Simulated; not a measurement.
hypothetical CeO$_{2}$ (CdI2 type)

```xyz
3
Lattice="3.5949 0.0000 0.0000 -1.7974 3.1132 0.0000 0.0000 0.0000 4.4067" Properties=species:S:1:pos:R:3 pbc="T T T"
Ce     0.0000     0.0000     0.0000
O      0.0000     2.0755     0.9018
O      1.7974     1.0377     3.5049
```

The volume is varied about the relaxed value V₀ at fixed cell shape. The atoms relax within the cell's symmetry.

The numbers are results of r2SCAN+rVV10 (plane waves to 500 eV, PAW, scalar-relativistic), not measurements. k mesh 11×11×8 (Γ-centred), Fermi-Dirac smearing 0.05 eV. Energies are smeared free energies. Compression counts positive. With the shape held, the modulus is that of even scaling; a crystal free to change shape is softer. CeO2 is run without spin polarisation. CeO2 was placed on the CdI2 prototype; in this space group it isn't among the measured cells at hand, so it is a hypothetical phase, unless it forms under other conditions; the measured ambient cells at hand have space group No. 225. CeO2 was relaxed with its symmetry unable to fall. The PAW data are the program's earlier set. The filling of the f shell was not checked against other fillings, so treat energies with care. The zero of ΔE is the relaxed starting cell.

| V (Å³/atom) | ΔE (meV/atom) |
|---|---|
| 15.453 | 19.6 |
| 15.650 | 12.3 |
| 15.848 | 6.8 |
| 16.045 | 3.0 |
| 16.242 | 0.7 |
| 16.439 | 0.0 |
| 16.637 | 0.7 |
| 16.834 | 2.7 |
| 17.031 | 6.1 |
| 17.229 | 10.6 |
| 17.426 | withheld |

Question: Fit a third-order Birch-Murnaghan form (E₀, V₀, B₀, B₀′ free) to the given rows and predict ΔE at V = 17.426.

Answer: Least squares on the 10 given rows: ΔE = E₀ + (9V₀B₀/16)·y²·[2 + (B₀′ − 4)y], y = (V₀/V)^(2/3) − 1, with V₀ = 16.440 Å³/atom, B₀ = 96.55 GPa (160.2 GPa = 1 eV/Å³; the term in eV is multiplied by 1000), B₀′ = 3.49, E₀ = 0.00 meV/atom; root-mean-square residual 0.03 meV/atom. At 17.426 the fit gives 16.3 meV/atom; the calculation gives 16.3 meV/atom, the same to the digits shown. For the pressure the fit gives -5.08 GPa against the computed -5.05 GPa.

(Under strain, the slope of the energy per volume gives the stress and its curvature an elastic modulus.)
